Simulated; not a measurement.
ZrO2 in space group Pnma (No. 62; Zr on 4c, O on 4c, O on 4c), the unnamed program at the PBEsol level (PAW), all energies at zero smearing, with the estimated change up to a 700 eV cutoff added, with one set of potentials and settings (totals compare only within such a set). Cell of 12 atoms (4 Zr, 8 O): -21022.881 eV.

```json
[
 {"element": "Zr", "reference phase": "P6/mmm, 3 atoms in the cell", "E (eV/atom)": "-4128.6456"},
 {"element": "O", "reference phase": "C2/m, 4 atoms in the cell, spin-polarised", "E (eV/atom)": "-558.3554"}
]
```

Formation energy per atom, worked out: (-21022.881 − 4×(-4128.6456) − 8×(-558.3554))/12 = -3.455 eV/atom (-333 kJ per mol of atoms), at 0 K, without zero-point energy or fitted corrections.

The first step of the workflow began from a Materials Project structure, measured or hypothetical; the Crystallography Open Database copy checked does not list it. It is not the phase usual at ambient conditions (space group No. 14). Symmetry was held in the PBEsol relaxation; whether a distortion lowers the energy is not shown. The run is not spin-polarised. The references are the lowest solids computed at this level, not always the standard phases (solids in place of the gases).

Potentials: the later of the program's two PAW sets.
